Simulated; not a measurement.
Here is the system:

Starting cell, CaC2 (space group I4/mmm):

```yaml
crystal:
  lattice:
    - [-1.93307, 1.93307, 3.19644]
    - [1.93307, -1.93307, 3.19644]
    - [1.93307, 1.93307, -3.19644]
  atoms:
    - { symbol: Ca, position: [0.00000, 0.00000, 0.00000] }
    - { symbol: C, position: [0.59791, 0.59791, 0.00000] }
    - { symbol: C, position: [0.40209, 0.40209, 0.00000] }
```

Scan: atom 2 (C, nearest neighbour C at 1.252 Å; its periodic images, 3.87 Å or more away, move with it) is displaced along Cartesian z, direction (0.000, 0.000, 1.000) in Cartesian axes, by s. The other atoms stay.

Method: r2SCAN (plane waves to 500 eV, PAW, scalar-relativistic). k mesh 10×10×10 (Γ-centred), Fermi-Dirac smearing 0.05 eV. E stands for the smeared free energy. Left out: 3 of 11 points, with atoms too close for the PAW data. CaC2 was relaxed with its symmetry unable to fall. This structure of CaC2 comes from the Materials Project and wasn't matched to a measured cell, so whether it has been observed is unchecked. ΔE is measured from the undisplaced structure.

The scan covers s from -0.100 to 0.250 Å in 8 points.

Problem. Is the energy the same for displacements of ±0.100 Å, and if not, which side lies higher?

Solution. Not even: the negative side lies higher at ±0.100 Å. With its periodic images moving along, the atom's site symmetry in this cell is 4mm.

Problem. What force acts on the atom along the line at s = -0.100 Å?

Solution. 11.0 eV/Å.

Problem. What is the energy change at s = 0.250 Å?

Solution. 1655 meV/cell.

Problem. What is the force constant k = d²E/ds² of this move at s = 0?

Solution. 81.9 eV/Å².

(For displaced atoms, the force is minus the slope of the energy, and its curvature is a force constant, which sets phonon frequencies.)
